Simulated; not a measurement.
A starting guess for Mg:

```
CELL_PARAMETERS angstrom
      3.21000     0.00000     0.00000
     -1.60500     2.77994     0.00000
      0.00000     0.00000     5.21304
ATOMIC_POSITIONS crystal
  Mg 0.33333 0.66667 0.75000
  Mg 0.66667 0.33333 0.25000
```

What pressure does r²SCAN (plane waves, PAW) find here?

-1.2 GPa.

Cell and atoms are relaxed under the start's symmetry. What changes?

The volume shrinks by 3.1 % and the energy changes by -3 meV/atom; space group P6_3/mmc. Structure at the end of this first relaxation, on a coarse k-mesh:
```
CELL_PARAMETERS angstrom
      3.19032     0.00000     0.00000
     -1.59516     2.76290     0.00000
      0.00000     0.00000     5.11460
ATOMIC_POSITIONS crystal
  Mg 0.33333 0.66667 0.75000
  Mg 0.66667 0.33333 0.25000
```

Symmetry was held in the r²SCAN relaxation.

Potentials: the later of the program's two PAW sets.
